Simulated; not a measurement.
Ac2SeO2 in the Ce2O2S-type structure

Computed with an electronic-structure code (plane waves, PAW, 600 eV cutoff): PBE with spin–orbit coupling, two-component spinors, Γ-centred 6×6×4 mesh, 0.05 eV Gaussian smearing; PAW files: the program's generated set soft_2.

```cif
data_structure
_symmetry_space_group_name_H-M 'P-3m1'
_symmetry_Int_Tables_number 164
_cell_length_a 4.2522
_cell_length_b 4.2522
_cell_length_c 7.4320
_cell_angle_alpha 90.000
_cell_angle_beta 90.000
_cell_angle_gamma 120.000
_cell_volume 116.37
loop_
_atom_site_label
_atom_site_type_symbol
_atom_site_symmetry_multiplicity
_atom_site_Wyckoff_symbol
_atom_site_fract_x
_atom_site_fract_y
_atom_site_fract_z
_atom_site_occupancy
Ac1 Ac 2 d 0.33333 0.66667 0.28677 1
O1 O 2 d 0.33333 0.66667 0.62340 1
Se1 Se 1 a 0.00000 0.00000 0.00000 1
```

The structure was built from a prototype; whether the compound forms in it isn't claimed.

The pressure at this geometry is -0.2 GPa.

**Question.** Which orbitals make up the states within about 0.6 eV of each band edge?

**Answer.** Valence edge: Se 4p 65 %, O 2p 16 %. Conduction edge: Ac 6d 45 %, Ac 7s 21 %, Ac 5f 20 %. Shares are among the projected shells; the gap is 2.20 eV.

Density of states (tetrahedra, averaged over 0.4 eV; states/eV per cell of 5 atoms; energy in eV from the Fermi level; projections on Löwdin-orthogonalised atomic orbitals, summed over sites):

```
    E  total  O 2p  Ac 6d  Se 4p  Ac 5f j=7/2  Ac 5f j=5/2  Ac 7s
-4.85    0.0   0.0    0.0    0.0          0.0          0.0    0.0
-4.45    2.0   1.1    0.4    0.3          0.0          0.0    0.2
-4.05    3.9   2.3    0.8    0.4          0.1          0.1    0.2
-3.65    9.9   6.6    1.8    0.6          0.2          0.1    0.3
-3.25    8.2   5.5    1.3    0.7          0.2          0.1    0.1
-2.85    4.9   3.2    0.6    0.7          0.1          0.1    0.0
-2.45    4.9   1.8    0.5    2.1          0.1          0.1    0.1
-2.05    5.7   1.6    0.4    3.0          0.2          0.1    0.1
-1.65    4.7   0.9    0.4    2.9          0.1          0.2    0.0
-1.25    0.6   0.1    0.0    0.5          0.0          0.0    0.0
-0.85    0.0   0.0    0.0    0.0          0.0          0.0    0.0
-0.45    0.0   0.0    0.0    0.0          0.0          0.0    0.0
-0.05    0.0   0.0    0.0    0.0          0.0          0.0    0.0
 0.35    0.0   0.0    0.0    0.0          0.0          0.0    0.0
 0.75    0.0   0.0    0.0    0.0          0.0          0.0    0.0
 1.15    0.0   0.0    0.0    0.0          0.0          0.0    0.0
 1.55    0.3   0.0    0.1    0.0          0.0          0.0    0.1
 1.95    3.5   0.4    2.1    0.0          0.3          0.3    0.2
 2.35    1.3   0.1    0.8    0.0          0.1          0.1    0.1
 2.75    1.6   0.1    0.8    0.1          0.2          0.2    0.1
 3.15    2.9   0.2    1.5    0.1          0.4          0.3    0.2
 3.55    2.4   0.1    1.4    0.1          0.2          0.2    0.2
```

Formal charges Ac³⁺, O²⁻, Se²⁻ balance and leave closed shells on every ion, so a band insulator is expected, and the gap is 2.20 eV.

The conduction edge mixes several shells, so no single label fits the gap.

Semilocal functionals underestimate band gaps, commonly by a third or more.

Wall-clock times with 5 atoms in the input: PBE single point, 39 s; PBE single point with spin-orbit coupling, 64 s. They ran on 4 threads (processor not recorded). This isn't a like-for-like benchmark. The program was a development build.
